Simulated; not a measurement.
MgGa2O4:
```yaml
crystal:
  lattice:
    - [0.00000, 4.22474, 4.22474]
    - [4.22474, 0.00000, 4.22474]
    - [4.22474, 4.22474, 0.00000]
  atoms:
    - { symbol: Ga, position: [0.62500, 0.62500, 0.62500] }
    - { symbol: Ga, position: [0.12500, 0.62500, 0.62500] }
    - { symbol: Ga, position: [0.62500, 0.12500, 0.62500] }
    - { symbol: Ga, position: [0.62500, 0.62500, 0.12500] }
    - { symbol: Mg, position: [0.25000, 0.25000, 0.25000] }
    - { symbol: Mg, position: [0.00000, 0.00000, 0.00000] }
    - { symbol: O, position: [0.86393, 0.86393, 0.86393] }
    - { symbol: O, position: [0.40820, 0.86393, 0.86393] }
    - { symbol: O, position: [0.86393, 0.40820, 0.86393] }
    - { symbol: O, position: [0.86393, 0.86393, 0.40820] }
    - { symbol: O, position: [0.38607, 0.38607, 0.38607] }
    - { symbol: O, position: [0.84180, 0.38607, 0.38607] }
    - { symbol: O, position: [0.38607, 0.84180, 0.38607] }
    - { symbol: O, position: [0.38607, 0.38607, 0.84180] }
```

This is the PBE-relaxed structure.

All from plane-wave PAW PBE, unless another level is named. Predict the Born charges (a third of the trace).

Ga +2.98, Mg +2.15, O -2.03 e.

What about the electronic dielectric constant ε∞ (DFPT)?

3.75.

Give the static dielectric constant ε0 (ions relaxed, cell fixed).

10.8.

Space group Fd-3m (spinel). The PBE relaxation kept the symmetry of its start. Spin–orbit coupling is left out wherever it is not named.

Potentials: the later of the program's two PAW sets.
